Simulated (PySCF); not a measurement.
## Data sheet of H2BrGa (SMILES [GaH2][Br])

**Molecular properties.** Dipole moment: 2.24 D (HF/def2-TZVPD, PySCF) [1]. Dipole moment: 1.97 D (PBE0/def2-TZVPD, PySCF) [1]. Highest occupied level: -10.95 eV (HF/def2-TZVPD, PySCF) [1]. Highest occupied level: -8.07 eV (PBE0/def2-TZVPD, PySCF) [1]. Mean static polarisability: 49.0 bohr³ (HF/def2-TZVPD, PySCF) [1]. Mean static polarisability: 53.0 bohr³ (PBE0/def2-TZVPD, PySCF) [1]. Orbital gap: 11.65 eV (HF/def2-TZVPD, PySCF) [1]. Orbital gap: 6.12 eV (PBE0/def2-TZVPD, PySCF) [1].

[1] gas phase, geometry B3LYP-D3(BJ)/def2-TZVP.

Levels differ between rows, so values are not all on one footing.
